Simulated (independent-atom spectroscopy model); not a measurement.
Angle-resolved photoemission from 3.9 nm Hf on Si

Simulated: angle-resolved photoelectron peak ratio of a uniform film on a substrate, with effective attenuation lengths from TPP-2M inelastic mean free paths (nominal band gaps) corrected for elastic scattering by the single-scattering albedo, Dirac-Hartree-Slater cross sections, magic-angle geometry in the dipole approximation. Angles are from the surface normal. Film Hf (12.08 g/cm³) on Si (2.33 g/cm³), photon energy 1253.6 eV, peaks Hf 4d5/2 (film) and Si 2s (substrate).

Attenuation lengths: 1.63 nm for the film peak in the film, 1.70 nm for the substrate peak in the film and 2.33 nm in the substrate.

The ratio is R = R∞·[1 − exp(−d/(L_f cos θ))]/exp(−d/(L_s cos θ)), with L_f and L_s the first two lengths and R∞ = 4.928 the ratio of the bulk signals, which holds the third.

| emission angle (°) | film/substrate ratio |
| --- | --- |
| 0 | 44.3 |
| 10 | 46.1 |
| 20 | 52.0 |
| 30 | 65.1 |
| 40 | 93.8 |
| 45 | 122 |
| 50 | 170 |
| 55 | 264 |
